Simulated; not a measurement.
According to plane-wave PAW PBE, SnS₂ in the hexagonal phase (P6_3mc; Sn on 2b, S on 2b, S on 2a) relaxes to a = 3.702 Å, c = 13.975 Å. Sn has 6 nearest neighbours from 2.60 Å (octahedral); S on 2b has 3 nearest neighbours from 2.60 Å (trigonal pyramidal); S on 2a has 3 nearest neighbours from 2.60 Å (trigonal pyramidal). Against the elements it lies at -0.39 eV/atom, with no fitted shifts.

It is gapped at this level: 1.50 eV (indirect). The valence maximum lies on the Γ–M line, 30 % of the way from Γ and the conduction minimum at M (3 equivalent valleys). Electrons at the band edge weigh 0.26, 0.74, 2.2 mₑ (principal values). The hole mass is 0.26, 2.2, 14 mₑ (principal values).

The workflow started from a Materials Project entry (that database holds measured and hypothetical structures alike); the Crystallography Open Database copy checked does not list it. It is not the phase usual at ambient conditions (space group No. 164). The cell was relaxed with PBE under the symmetry of its start; whether a distortion lowers the energy is not shown. A crystal of weakly bound layers computed without a dispersion correction: the cell and the soft elastic constants depend strongly on that. The references are the lowest solids computed at this level, not always the standard phases. Scalar-relativistic: spin–orbit coupling is off unless named, which matters more the heavier the elements.

Potentials: the later of the program's two PAW sets.
